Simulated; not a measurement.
The geometry is COD entry 1522697, unchecked; take it as a test cell.

A run on TiHg: DFT, PBE, all-electron LAPW, scalar-relativistic. The input:

```yaml
crystal:
  lattice:
    - [3.009, 0.0, 0.0]
    - [0.0, 3.009, 0.0]
    - [0.0, 0.0, 4.041]
  atoms:
    - { symbol: Ti, position: [0.5, 0.5, 0.5] }
    - { symbol: Hg, position: [0.0, 0.0, 0.0] }
kpoints:
  mp_grid: { grid: [14, 14, 10] }
scf:
  occupations: { method: fermi_dirac, width: 0.05 }
hamiltonian:
  xc: pbe
  pseudopotentials:
    kind: all_electron
    lapw: { basis_error: 0.0005, muffin_tin_radii: { Ti: 1.643, Hg: 1.643 } }
output:
  forces: true
  stress: true
  eigenvalues: true
```

Question: Is the run sound, and if not, why?

Answer: No. The input was rejected before any iteration. The typed spheres overlap: twice 1.643 Å exceeds the shortest distance, 2.934 Å; smaller radii, or none typed, cure it. It says:
```
Error: `kind: all_electron` solves this crystal on LAPW (the input types lapw, or this build lists no dataset of some species for it), and no LAPW basis is found for it: the given muffin-tin radii of Ti and Ti, or the smallest supported ones, add up to 3.286 Å, and 3.009 Å are free between these atoms; give smaller radii, or leave one out; where each species has a listed dataset, leave lapw and dirac_shells out and run without spin–orbit coupling, or set another kind (and leave the keys of all_electron out)
```

The run behind this (2 atoms in its input) lasted 0.1 s of wall time on one thread (processor not recorded). The program was a development build.
